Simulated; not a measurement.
**RaH3 (BiF3-type structure)**

Computed with an electronic-structure code (plane waves, PAW, 600 eV cutoff): PBEsol, scalar-relativistic, no spin polarisation, Γ-centred 10×10×10 mesh, 0.05 eV Gaussian smearing; PAW files: the program's generated set soft_2.

```
Ra H
1.0
     0.00000    3.08593    3.08593
     3.08593    0.00000    3.08593
     3.08593    3.08593    0.00000
Ra H
1 3
Direct
  0.00000 0.00000 0.00000
  0.50000 0.50000 0.50000
  0.25000 0.25000 0.25000
  0.75000 0.75000 0.75000
```

The cell came from substitution into a structure type; whether the compound takes it is for experiment to say.

Path: Γ–X–U | K–Γ–L–W–X, with Γ = (0.000, 0.000, 0.000), X = (0.500, 0.000, 0.500), U = (0.625, 0.250, 0.625), K = (0.375, 0.375, 0.750), L = (0.500, 0.500, 0.500), W = (0.500, 0.250, 0.750) in reciprocal vectors of the calculation's cell.

Task: Is it a metal or an insulator, and if it has a gap, where are the band edges on this path?

Result: A metal: bands cross the Fermi level.

Bands as a text map, energy in eV from the Fermi level (dashes), each leg drawn with the same width:
```
  4.86 | **                 **    *      * *      *     
  4.57 |**                   ***** **     * **   *      
  4.29 |                             *****    ***       
  4.00 |                                                
  3.71 |                                                
  3.43 |                                                
  3.14 |                                                
  2.86 |                                                
  2.57 |                                                
  2.29 |                                                
  2.00 |*                     ***                       
  1.71 | *                   *   *                      
  1.43 |  *                       *                     
  1.14 |                    *      *                    
  0.86 |   *                        *                   
  0.57 |                             ****               
  0.29 |    ********       *             *          ****
  0.00 |*-----------****------***---------*-------**----
 -0.29 | *              * *  *   *         *     *      
 -0.57 |  *              *  *     ** *****  *****       
 -0.86 |   *             ***        *     ** *  *       
 -1.14 |              ***                   **   **     
 -1.43 |    *       ******                 *  ******    
 -1.71 |     *********    *                        *****
 -2.00 |     *****                        *          ***
 -2.29 |    *                         ****              
 -2.57 |                   *        **                  
 -2.86 |   *                                            
        Γ      X      UK       Γ       L       W       X
```

The calculation's cell holds 23 valence electrons, an odd number. Without magnetic order each band takes two, so one stays part-filled and the crystal must be a metal. A formal count (Ra²⁺, H⁻) falls 1 electron a formula unit short of closing the anions' shells, so the anion bands keep holes, which fits the metal found.

Run time: 11 s on 4 threads of Arm Neoverse N1, on a shared host, peak memory 0.55 GiB.

No spin–orbit coupling, a notable omission for heavy elements. Spin polarisation wasn't tried.
